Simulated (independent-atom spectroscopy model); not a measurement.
**PrMgAg: photoelectron survey**

Material: PrMgAg, density 5.94 g/cm³ (from a DFT-relaxed cell). Peak areas are calculated for a homogeneous solid (computed cross sections, dipole angular factors, TPP-2M paths, tabulated binding energies of the elements, no chemical shifts). The TPP-2M gap parameter is set to 0, which shortens the paths if the solid is an insulator. At this photon energy non-dipole terms are ignored and TPP-2M is extrapolated. Listed are full shells bound by more than 14 eV, with kinetic energy above 150 eV and area above 1 % of the strongest (a doublet is listed only if both partners pass the cuts on binding and kinetic energy, and then whole if its stronger partner passes 1 %); Auger lines and the 2s levels of N, O and F are left out, and shallow levels are bands in real solids.

Conditions: photon energy 5414.7 eV, 60° between source and analyser.

Peaks as binding energy (eV) (assignment, relative intensity): 22.3 (Pr 5p, 3.3), 37.4 (Pr 5s, 1.5), 58.3 (Ag 4p3/2, 4.9), 63.7 (Ag 4p1/2, 2.8), 88.6 (Mg 2s, 1.4), 97.0 (Ag 4s, 3.9), 115.1 (Pr 4d, 12.8), 217.6 (Pr 4p3/2, 14.7), 236.3 (Pr 4p1/2, 8.2), 304.5 (Pr 4s, 8.3), 368.3 (Ag 3d5/2, 9.2), 374.0 (Ag 3d3/2, 6.6), 573.0 (Ag 3p3/2, 28.2), 603.8 (Ag 3p1/2, 15.5), 719.0 (Ag 3s, 18.1), 928.8 (Pr 3d5/2, 36.6), 948.3 (Pr 3d3/2, 26.5), 1242.0 (Pr 3p3/2, 59.2), 1303.0 (Mg 1s, 19.4), 1337.0 (Pr 3p1/2, 31.9), 1511.0 (Pr 3s, 27.7), 3351.0 (Ag 2p3/2, 100.0), 3524.0 (Ag 2p1/2, 51.8), 3806.0 (Ag 2s, 36.5).
